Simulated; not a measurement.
Starting cell, Ca(MgBi)2 (space group P-3m1):

```xyz
5
Lattice="4.7347 0.0000 0.0000 -2.3673 4.1003 0.0000 0.0000 0.0000 7.5977" Properties=species:S:1:pos:R:3 pbc="T T T"
Ca     0.0000     0.0000     0.0000
Mg     2.3673     1.3668     2.8194
Mg     0.0000     2.7336     4.7783
Bi     0.0000     2.7336     1.8015
Bi     2.3673     1.3668     5.7962
```

In this cell atom 1 (Ca, nearest neighbour Bi at 3.274 Å; its periodic images, 4.7 Å or more away, move with it) is moved by s along Cartesian z, unit vector (0.000, 0.000, 1.000); all other atoms and the cell stay fixed.

All values below come from PBEsol (plane waves to 420 eV, PAW, scalar-relativistic). k mesh 9×9×5 (Γ-centred), Fermi-Dirac smearing 0.05 eV. The energy includes the smearing's −TS. Ca(MgBi)2 was relaxed with its symmetry unable to fall. Spin-orbit coupling is left out, though Bi is heavy. ΔE is measured from the undisplaced structure.

| s (Å) | ΔE (meV/cell) |
|---|---|
| -0.330 | 203.2 |
| -0.264 | 130.7 |
| -0.198 | 73.8 |
| -0.132 | withheld |
| -0.066 | 8.2 |
| 0.000 | 0.0 |
| 0.066 | 8.2 |
| 0.132 | withheld |
| 0.198 | 73.8 |
| 0.264 | 130.7 |
| 0.330 | 203.2 |

Question: Fit an even polynomial form (powers 2, 4) to the given rows and predict ΔE at s = 0.132.

Answer: Least squares on the 9 given rows: ΔE = (1892)·s² + (-236.4)·s⁴, in meV/cell with s in Å; root-mean-square residual 0.03 meV/cell. At 0.132 the fit gives 32.9 meV/cell; the calculation gives 32.9 meV/cell, the same to the digits shown. The quadratic term alone would give 33.0 meV/cell.

(A displaced cell: forces are minus the slopes of the energy, force constants its curvatures, and phonons follow from these.)
